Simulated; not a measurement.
# RbIO$_{3}$ (R3m) at 4 levels of theory

One geometry, relaxed with PBE; plane waves with PAW potentials, scalar-relativistic unless the row names spin-orbit coupling. No spin polarisation but for the spin–orbit row. Gaps are the least over mesh and band path; pressure is positive in compression, and isn't given for hybrids.

Space group R3m:H (No. 160). a = 6.483 Å, b = 6.483 Å, c = 8.261 Å, α = 90.00°, β = 90.00°, γ = 120.00°
```
atom  site  symmetry       x       y       z
  Rb    3a        3m  0.3333  0.6667  0.7002
   I    3a        3m  0.3333  0.6667  0.2076
   O    9b        .m  0.1879  0.8121  0.3096
```

| level | cutoff (eV) | k mesh | gap (eV) | pressure (GPa) |
| --- | --- | --- | --- | --- |
| PBE | 420 | 6×6×6 | 2.88 | 0.0 |

Task: What comes out on the same cell with r2SCAN, HSE06, PBE with spin-orbit coupling?

Result:
```csv
level,cutoff (eV),k mesh,gap (eV),pressure (GPa)
r2SCAN,500,6×6×6,3.22,-3.2
HSE06,420,6×6×6,3.97,-
PBE with spin-orbit coupling,420,6×6×6,2.67,0.1
```

Spin-orbit coupling matters for the bands of heavy elements and enters only rows that name it.

The cell was found from a structure generator's guess, not taken from experiment.

Cost: 6 of the runs behind this (inputs of 5 atoms) took 39 s to 21 min of wall time each (median 86 s), on one thread of Arm Neoverse V2. For example: PBE cell relaxation (2 runs), 39 to 59 s each; HSE06 single point, 21 min. Each time covers all that its run computed. The hosts were shared, so the times are rough. The program was a development build.
